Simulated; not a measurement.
# Two inputs for CaGeS3O12

This input was run with an electronic-structure code:

```yaml
crystal:
  lattice:
    - [4.4368653857, 2.5616254248, 7.16210877]
    - [-4.4368653857, 2.5616254248, 7.16210877]
    - [0.0, -5.1232508496, 7.16210877]
  atoms:
    - { symbol: Ca, position: [0.37271303, 0.37271303, 0.37271303] }
    - { symbol: Ca, position: [0.87271303, 0.87271303, 0.87271303] }
    - { symbol: Ge, position: [0.64753384, 0.64753384, 0.64753384] }
    - { symbol: Ge, position: [0.14753384, 0.14753384, 0.14753384] }
    - { symbol: S, position: [0.50884863, 0.9459543, 0.29684857] }
    - { symbol: S, position: [0.9459543, 0.29684857, 0.50884863] }
    - { symbol: S, position: [0.29684857, 0.50884863, 0.9459543] }
    - { symbol: S, position: [0.00884863, 0.79684857, 0.4459543] }
    - { symbol: S, position: [0.79684857, 0.4459543, 0.00884863] }
    - { symbol: S, position: [0.4459543, 0.00884863, 0.79684857] }
    - { symbol: O, position: [0.4900127, 0.10660956, 0.31775209] }
    - { symbol: O, position: [0.10660956, 0.31775209, 0.4900127] }
    - { symbol: O, position: [0.31775209, 0.4900127, 0.10660956] }
    - { symbol: O, position: [0.9900127, 0.81775209, 0.60660956] }
    - { symbol: O, position: [0.81775209, 0.60660956, 0.9900127] }
    - { symbol: O, position: [0.60660956, 0.9900127, 0.81775209] }
    - { symbol: O, position: [0.47308001, 0.83531159, 0.77094137] }
    - { symbol: O, position: [0.83531159, 0.77094137, 0.47308001] }
    - { symbol: O, position: [0.77094137, 0.47308001, 0.83531159] }
    - { symbol: O, position: [0.97308001, 0.27094137, 0.33531159] }
    - { symbol: O, position: [0.27094137, 0.33531159, 0.97308001] }
    - { symbol: O, position: [0.33531159, 0.97308001, 0.27094137] }
    - { symbol: O, position: [0.39555114, 0.17274584, 0.64853491] }
    - { symbol: O, position: [0.17274584, 0.64853491, 0.39555114] }
    - { symbol: O, position: [0.64853491, 0.39555114, 0.17274584] }
    - { symbol: O, position: [0.89555114, 0.14853491, 0.67274584] }
    - { symbol: O, position: [0.14853491, 0.67274584, 0.89555114] }
    - { symbol: O, position: [0.67274584, 0.89555114, 0.14853491] }
    - { symbol: O, position: [0.51067276, 0.78210143, 0.47478822] }
    - { symbol: O, position: [0.78210143, 0.47478822, 0.51067276] }
    - { symbol: O, position: [0.47478822, 0.51067276, 0.78210143] }
    - { symbol: O, position: [0.01067276, 0.97478822, 0.28210143] }
    - { symbol: O, position: [0.97478822, 0.28210143, 0.01067276] }
    - { symbol: O, position: [0.28210143, 0.01067276, 0.97478822] }
kpoints:
  mp_grid: { grid: [3, 3, 3], shift: [0.5, 0.5, 0.5] }
scf:
  occupations: { method: fermi_dirac, width: 0.02 }
hamiltonian:
  xc: pbe
  pseudopotentials: { kind: paw }
output:
  forces: true
  stress: true
  populations: true
  efg:
    quadrupole_moments_barn: { Ca: -0.0408, Ge: -0.196, S: -0.0694, O: -0.02558 }
    contact_densities: true
```

It converged. Of its output the block on the nuclei alone is shown, without the SCF iterations, energies, forces and stress (one atom of each set):

```
--- PAW observables at the nuclei: V_zz in 10²¹ V/m², potentials from the cell's mean, atoms counted from 1 ---
  atom   1  Ca V_zz =    +2.899463   η = 0.0000   by run symmetry: allowed   C_q = -2.8604 MHz
            electrostatic potential = -2212.241378 V   contact ρ = 41252.709743 e/Å³
  atom   3  Ge V_zz =    +0.140442   η = 0.0000   by run symmetry: allowed   C_q = -0.6656 MHz
            electrostatic potential = -4313.726811 V   contact ρ = 210207.842512 e/Å³
  atom   5  S  V_zz =    -4.500295   η = 0.3431   by run symmetry: allowed   C_q = +7.5519 MHz
            electrostatic potential = -1622.635488 V   contact ρ = 19753.884462 e/Å³
  atom  11  O  V_zz =   +12.541814   η = 0.1513   by run symmetry: allowed   C_q = -7.7574 MHz
            electrostatic potential = -618.657585 V   contact ρ = 2157.645958 e/Å³
  atom  17  O  V_zz =   +17.607054   η = 0.3385   by run symmetry: allowed   C_q = -10.8903 MHz
            electrostatic potential = -617.539798 V   contact ρ = 2156.924562 e/Å³
  atom  23  O  V_zz =   +12.753408   η = 0.0919   by run symmetry: allowed   C_q = -7.8883 MHz
            electrostatic potential = -618.552642 V   contact ρ = 2157.447698 e/Å³
  atom  29  O  V_zz =   +16.743569   η = 0.4794   by run symmetry: allowed   C_q = -10.3563 MHz
            electrostatic potential = -617.667543 V   contact ρ = 2157.135030 e/Å³
```

Problem. Can these gradients be trusted, and how do they compare with a run on standard settings?

Solution. They agree with the standard run. Against the standard input the change is `kpoints.mp_grid.shift`: not typed → [0.5, 0.5, 0.5]. A site carries the number of its first atom; V_zz in 10²¹ V/m².

```csv
site,atom,V_zz standard,η standard,V_zz here,η here
Ca,1,2.90,0.00,2.90,0.00
Ge,3,0.14,0.00,0.14,0.00
S,5,-4.50,0.34,-4.50,0.34
O11,11,12.54,0.15,12.54,0.15
O17,17,17.61,0.34,17.61,0.34
O23,23,12.75,0.09,12.75,0.09
O29,29,16.74,0.48,16.74,0.48
```

All printed values agree. SCF iterations: 8 and 8.

On the reference run: The largest force is 0.7 eV/Å, so the atoms aren't at the calculated equilibrium and relaxing them would move these values.

Of two timed runs behind this (inputs of 34 atoms), the shorter took 97 s of wall time and the longer 98 s, on one thread of Arm Neoverse V1. Launch command: `dft run input.yaml --threads 1 --pin off --max-ram 2560MiB --backend cpu --events-out ev --progress --plain --runs-dir out`. The hosts were shared, and the program was a development build.
